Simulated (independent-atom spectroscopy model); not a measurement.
**Ba₃LiRuIrO₉: X-ray fluorescence**

Material: Ba₃LiRuIrO₉, density 6.673 g/cm³ (from a DFT-relaxed cell). Calculated with the Sherman equation for a thick sample under monochromatic light: primary fluorescence only, ideal detector. Only a fixed set of main lines is modelled (Kα, Kβ; from Sc Lℓ, Lη, Lα, Lβ1-4,6,15, Lγ1-3; from Gd Mα and Mβ, which are rough), and Siegbahn partners within 80 eV are merged at their weighted mean. Lines under 1 keV or 0.3 % are left out.

Conditions: 12 keV photons, incidence 90°, take-off 30° from the surface.

```
energy (keV)  assignment  relative intensity  depth (μm)
       1.979    Ir Mα1,2                 1.5        0.44
       2.052       Ir Mβ                0.45        0.47
       2.558    Ru Lα1,2                0.40        0.53
       3.954       Ba Lℓ                0.45         1.1
       4.465    Ba Lα1,2                15.5         1.5
       4.827      Ba Lβ1                10.5         1.8
       4.897    Ba Lβ3,4                 4.8         1.9
       5.157   Ba Lβ2,15                 3.4         2.1
       5.531      Ba Lγ1                 1.5         1.6
       5.804    Ba Lγ2,3                0.87         1.5
       8.041       Ir Lℓ                 3.7         2.7
       9.167    Ir Lα1,2               100.0         3.6
      10.525      Ir Lβ6                 1.5         4.7
      10.919   Ir Lβ2,15                25.3         5.0
```

The depth is the 1/e sampling depth of each line in this geometry.

No peak is listed for Li, O: its lines are not excited, lie outside the range or fall under the cut.
